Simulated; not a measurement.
In plane-wave PAW PBE, TiC$_{2}$ in the trigonal phase (P-3m1; Ti on 1a, C on 2d) relaxes to a = 2.613 Å, c = 4.214 Å. Its formation energy from the elements is 0.46 eV/atom, with no fitted shifts.

Electronic character: metallic (no gap).

An equation-of-state fit gives a bulk modulus of 219 GPa.

The start of the workflow was typed in or built on a structure type; neither database checked (COD, Materials Project) lists it. Whether it is the stable phase at ambient conditions was not checked. The cell was relaxed with PBE under the symmetry of its start; whether a distortion lowers the energy is not shown. The run is not spin-polarised. The volume moved by 16 % from the start of the relaxation. Its formation energy is positive at this level, so the cell may be metastable or incomplete. The references are the lowest solids computed at this level, not always the standard phases.

Potentials: the earlier of the program's two PAW sets.
